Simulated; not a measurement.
# Computed energy against volume: LiZnPS4 (space group I-4)

LiZnPS4 (space group I-4)

```
CELL_PARAMETERS angstrom
     -2.86473     2.86473     4.43847
      2.86473    -2.86473     4.43847
      2.86473     2.86473    -4.43847
ATOMIC_POSITIONS crystal
  Li 0.50000 0.50000 0.00000
  Zn 0.00000 0.00000 0.00000
  P  0.25000 0.75000 0.50000
  S  0.92211 0.86238 0.51402
  S  0.13762 0.65163 0.05973
  S  0.34837 0.40809 0.48598
  S  0.59191 0.07789 0.94027
```

Equation-of-state scan: isotropic scaling of the cell above, V₀ being its volume. The atoms relax within the cell's symmetry.

All values below come from PBEsol (plane waves to 420 eV, PAW, scalar-relativistic). k mesh 8×8×8 (Γ-centred), Fermi-Dirac smearing 0.05 eV. E stands for the smeared free energy. Compression counts positive. With the shape held, the modulus is that of even scaling; a crystal free to change shape is softer. LiZnPS4 was relaxed with its symmetry unable to fall. ΔE is measured from the relaxed starting cell.

```json
[
 {"V (Å³/cell)": "122.39", "ΔE (meV/atom)": "70.3", "P (GPa)": "7.86"},
 {"V (Å³/cell)": "128.22", "ΔE (meV/atom)": "36.5", "P (GPa)": "5.22"},
 {"V (Å³/cell)": "134.04", "ΔE (meV/atom)": "15.1", "P (GPa)": "3.11"},
 {"V (Å³/cell)": "139.87", "ΔE (meV/atom)": "3.5", "P (GPa)": "1.40"},
 {"V (Å³/cell)": "145.70", "ΔE (meV/atom)": "0.0", "P (GPa)": "-0.01"},
 {"V (Å³/cell)": "151.53", "ΔE (meV/atom)": "3.1", "P (GPa)": "-1.16"},
 {"V (Å³/cell)": "157.36", "ΔE (meV/atom)": "11.8", "P (GPa)": "-2.13"},
 {"V (Å³/cell)": "163.18", "ΔE (meV/atom)": "25.0", "P (GPa)": "-2.92"},
 {"V (Å³/cell)": "169.01", "ΔE (meV/atom)": "41.9", "P (GPa)": "-3.57"}
]
```

Summary:

The pressure at the smallest volume is 7.86 GPa and the energy cost of the largest compression comes out as 70.3 meV/atom. The energy cost of the largest expansion comes out as 41.9 meV/atom. The bulk modulus at fixed cell shape B₀ (third-order Birch-Murnaghan fit) is 32.0 GPa. The pressure derivative B₀′ (fit) comes out as 3.9 and the equilibrium volume of the fit is 20.81 Å³/atom. The pressure for 5 % compression (fit) comes out as 1.8 GPa.

The 9 points together took around 8 core-minutes (rough).

(A scan under strain: stresses follow from slopes of the energy per volume, elastic moduli from its curvatures.)
